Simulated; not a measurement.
Input file for the program:

Input:
```yaml
crystal:
  lattice:
    - [1.476440305, -5.7376936928, 0.0]
    - [1.476440305, 5.7376936928, 0.0]
    - [0.0, 0.0, 4.8998911512]
  atoms:
    - { symbol: Zr, position: [0.6784659752, 0.3215340248, 0.25] }
    - { symbol: Ta, position: [0.9353488192, 0.0646511808, 0.25] }
    - { symbol: Zr, position: [0.3215340248, 0.6784659752, 0.75] }
    - { symbol: Ta, position: [0.0646511808, 0.9353488192, 0.75] }
kpoints:
  mp_grid: { grid: [14, 14, 9] }
basis: { xc_grid: 2 }
hamiltonian:
  xc: pbe
  pseudopotentials: { paw: { folder: ./paw }, kind: paw }
scf:
  occupations: { method: gaussian, width: 0.1 }
relax:
  f_tol: 0.01
  max_steps: 60
  cell: { stress_tol: 0.008 }
output: { eigenvalues: true }
```

Output (shortened):

```
basis.fft_grid_basis auto: the FFT boxes are laid along the combinations [[1, 1, 0], [0, 1, 0], [0, 0, 1]] of the cell's own vectors, 2.953, 5.925 and 4.900 Å …
Pseudopotential: Zr, paw, valence charge 12
Pseudopotential: Ta, paw, valence charge 13
Functional definition: PBE
Crystal: 4 atoms, lattice volume = 83.018 Å³
Basis set: ecut = 420 eV, 1631 PW (Γ), FFT grids on a1+a2, a2, a3, exchange–correlation on 40×80×72 points (8 copies of the dense FFT grid, shifted against one another)
Bands: 30, of which v1, the nominal top of the filled ones, is band 25 counted from 1 (24 counted from 0)
Symmetry: 8 space group operations
Space group: Cmcm (ITA 63), of the structure as read, at distance tolerance 4.4e-5 Å
k-points: 285 of 1764
SCF 1 converged in 7 iterations: F = -28233.456781 eV  dr2 = 8.69e-8
relax step   1: F+E_penalty+E_count = -28233.45678127 eV  Δ(F+E_penalty+E_count) = +0.000e0 eV  max|allowed force component| = 1.357e-2 eV/Å  Δτ_max = 0.0000 Å  P = +0.023 GPa  Ω = 83.018 Å³  (7 SCF iters, dr2 threshold 1.00e-7 eV, accepted)
Crystal: 4 atoms, lattice volume = 83.067 Å³
SCF 2 converged in 5 iterations: F = -28233.456706 eV  dr2 = 3.56e-8
relax step   2: F+E_penalty+E_count = -28233.45670615 eV  Δ(F+E_penalty+E_count) = +7.513e-5 eV  max|allowed force component| = 3.110e-2 eV/Å  Δτ_max = 0.0049 Å  P = -0.065 GPa  Ω = 83.067 Å³  energy of the carried Pulay correction = -5.753e-6 eV  (5 SCF …
Crystal: 4 atoms, lattice volume = 83.027 Å³
SCF 3 converged in 8 iterations: F = -28233.456908 eV  dr2 = 6.39e-13
relax step   3: F+E_penalty+E_count = -28233.45690776 eV  Δ(F+E_penalty+E_count) = -1.265e-4 eV  max|allowed force component| = 3.153e-3 eV/Å  Δτ_max = 0.0013 Å  P = +0.004 GPa  Ω = 83.027 Å³  energy of the carried Pulay correction = -1.108e-6 eV  (8 SCF iters, accepted)
Crystal: 4 atoms, lattice volume = 83.034 Å³
SCF 4 converged in 5 iterations: F = -28233.456930 eV  dr2 = 1.11e-9
relax step   4: F+E_penalty+E_count = -28233.45693029 eV  Δ(F+E_penalty+E_count) = -2.253e-5 eV  max|allowed force component| = 5.237e-4 eV/Å  Δτ_max = 0.0003 Å  P = -0.012 GPa  Ω = 83.034 Å³  energy of the carried Pulay correction = -1.889e-6 eV  (5 SCF …
Crystal: 4 atoms, lattice volume = 83.018 Å³
SCF 5 converged in 5 iterations: F = -28233.456932 eV  dr2 = 2.83e-10
relax step   5: F+E_penalty+E_count = -28233.45693226 eV  Δ(F+E_penalty+E_count) = -1.970e-6 eV  max|allowed force component| = 5.454e-4 eV/Å  Δτ_max = 0.0001 Å  P = +0.013 GPa  Ω = 83.018 Å³  energy of the carried Pulay correction = -7.670e-9 eV  (5 SCF …
Crystal: 4 atoms, lattice volume = 83.026 Å³
SCF 6 converged in 4 iterations: F = -28233.456932 eV  dr2 = 3.23e-10
relax step   6: F+E_penalty+E_count = -28233.45693171 eV  Δ(F+E_penalty+E_count) = +5.530e-7 eV  max|allowed force component| = 6.221e-5 eV/Å  Δτ_max = 0.0000 Å  P = +0.000 GPa  Ω = 83.026 Å³  energy of the carried Pulay correction = -9.351e-7 eV  (4 SCF …
Crystal: 4 atoms, lattice volume = 83.026 Å³
SCF 7 converged in 5 iterations: F = -28233.456934 eV  dr2 = 3.68e-13
relax step   7: F+E_penalty+E_count = -28233.45693388 eV  Δ(F+E_penalty+E_count) = -2.168e-6 eV  max|allowed force component| = 5.859e-5 eV/Å  Δτ_max = 0.0000 Å  P = +0.000 GPa  Ω = 83.026 Å³  stress off target by 1.10e-3 GPa  SCF on the basis re-selected at …
SCF converged after 5 iterations
Stability not checked: this state was not tested for a lower state beside it, because too few of the mixer's solves of this state at the end of the SCF gave a …
Free energy (F): -28233.456934 eV
Harris-Foulkes:  -28233.456934 eV  (|F-HF|=3.64e-12)
Internal energy: -28233.436478 eV  (E = F + TS)
E sigma→0 (E₀):  -28233.446706 eV
Entropy (-TS):   -0.020456 eV (-5.114 meV/atom)
Fermi energy:    15.957085 eV
--- Per-component energies (eV) ---
  E_band       = -430.729239
  E_kinetic    = 1417.538599
  E_local      = -2390.501882  (includes V_loc(G=0)·N_el)
  E_nonlocal   = 127.530622
  E_hartree    = 820.279016
  E_xc         = -950.897020
  E_vxc        = -831.598095  (∫ρ·V_xc dr)
  E_paw        = -22536.716437  (= ΣΔE_a)
  E_vpaw       = -394.256654  (= ΣTr[D̂ρ^β])
  E_aug_tail   = 0.000139  (compensation charges beyond the density's cutoff)
  E_ewald      = -4720.669515
  E_smearing   = -0.020456  (= −TS)
  E_closure    = 0.000000  (closes the sum)
  Σ components = -28233.456934   (vs F -28233.456934, Δ=0.00e0)
--- Forces (eV/Å), atoms counted from 1 ---
  atom   1  Zr     0.00000000     0.00005025     0.00000000
  atom   2  Ta     0.00000000    -0.00005859     0.00000000
  atom   3  Zr     0.00000000    -0.00005025     0.00000000
  atom   4  Ta     0.00000000     0.00005859     0.00000000
  max |Σ_I F_I| component: 0.0 eV/Å
--- Stress (GPa, compression-positive) ---
       -0.000640       0.000000       0.000000
        0.000000      -0.000115       0.000000
        0.000000       0.000000       0.001103
  P = ⅓ Tr σ = 0.0001 GPa (0.001 kbar)
--- Band table (eV; the first three rows and the last of 285) ---
  k-point 0: bands = ["-51.7026", "-51.6530", "-32.5420", "-32.4743", "-18.4727", "-18.2396", "-18.1003", "-17.9329", "-17.9148", "-17.8597", "-10.7436", "-10.6586", "-10.5147", "-10.3456", "-10.1056", "-10.0091", "9.0479", "12.0884", "13.3113", "13.3458", …
  k-point 1: bands = ["-51.7011", "-51.6545", "-32.5400", "-32.4763", "-18.4677", "-18.2507", "-18.0925", "-17.9306", "-17.9161", "-17.8619", "-10.7457", "-10.6617", "-10.5054", "-10.3511", "-10.1028", "-10.0122", "9.1625", "12.0635", "13.0473", "13.2465", …
  k-point 2: bands = ["-51.6968", "-51.6588", "-32.5342", "-32.4823", "-18.4531", "-18.2799", "-18.0703", "-17.9242", "-17.9224", "-17.8682", "-10.7483", "-10.6719", "-10.4824", "-10.3655", "-10.0947", "-10.0208", "9.4933", "11.9340", "12.7002", "12.9992", …
  k-point 284: bands = ["-51.6822", "-51.6735", "-32.5149", "-32.5030", "-18.3874", "-18.3484", "-17.9978", "-17.9660", "-17.9027", "-17.8899", "-10.7630", "-10.7434", "-10.4322", "-10.4025", "-10.0657", "-10.0496", "11.2501", "11.6986", "12.6092", "12.9460", …
--- Relaxed structure (6 steps of the walk, 5 accepted, 1 SCFs on fresh bases) ---
  F+E_penalty+E_count = -28233.45693388 eV   max|allowed force component| = 5.859e-5 eV/Å   (the final SCF, on the basis selected at the relaxed cell)
  cell:  # Å, volume = 83.0255 Å³
    - [1.4777013124067246, -5.728250332190082, 0.0]
    - [1.4777013124067246, 5.728250332190082, 0.0]
    - [0.0, 0.0, 4.904253954156648]
  atoms:
    - { symbol: Zr, position: [0.6786035802903916, 0.32139641970960836, 0.25] }
    - { symbol: Ta, position: [0.9354172914437127, 0.0645827085562874, 0.25] }
    - { symbol: Zr, position: [0.32139641970960836, 0.6786035802903916, 0.75] }
    - { symbol: Ta, position: [0.0645827085562874, 0.9354172914437127, 0.75] }
```

Cost: about 3 core-minutes (a rough figure) on shared cores.

The start of the workflow was typed in or built on a structure type; neither database checked (COD, Materials Project) lists it. Its standing as an ambient phase is unchecked. The cell was relaxed with PBE under the symmetry of its start; whether a distortion lowers the energy is not shown. No spin polarisation was allowed. Its formation energy is positive at this level, so the cell may be metastable or incomplete. Scalar-relativistic: spin–orbit coupling is off unless named, which matters more the heavier the elements.

Potentials: the earlier of the program's two PAW sets.

The program is a plane-wave DFT code.
